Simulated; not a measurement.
TiPbO₃ (cubic perovskite), relaxed with LDA (plane waves, PAW): a = b = c = 3.8841 Å, α = β = γ = 90.00°.

gap (eV): 1.51
ΔH_f (eV/atom): -2.43
B₀ by P(V) fit (GPa): 206
K_Hill (GPa): 206
G_Hill (GPa): 105
ε∞: 8.58
highest Γ mode, no LO–TO term (cm⁻¹): 504
Θ_D (K): 512

### Question
The same phase is relaxed and computed with r²SCAN in the same code. What are the cell and these values now?

### Answer
a = b = c = 3.935 Å, α = β = γ = 90.00°.

- gap (eV) = 1.92
- ΔH_f (eV/atom) = -2.49
- B₀ by P(V) fit (GPa) = 193
- K_Hill (GPa) = 193
- G_Hill (GPa) = 103
- ε∞ = 7.59
- highest Γ mode, no LO–TO term (cm⁻¹) = 485
- Θ_D (K) = 509

Not the usual ambient phase: TiPbO3, cubic perovskite. Unstable at this level: TiPbO3, cubic perovskite with LDA; TiPbO3, cubic perovskite with r²SCAN. All cells were relaxed under the symmetry of their starts (and spin orders); stability against distortions was not tested throughout. Rows with no word on spin ran without spin polarisation. Scalar-relativistic: spin–orbit coupling is off unless named, which matters more the heavier the elements.

Potentials: the later of the program's two PAW sets.

The program is a plane-wave DFT code.

Formation energies count from the lowest solids of the elements computed at the same level, not from gases.
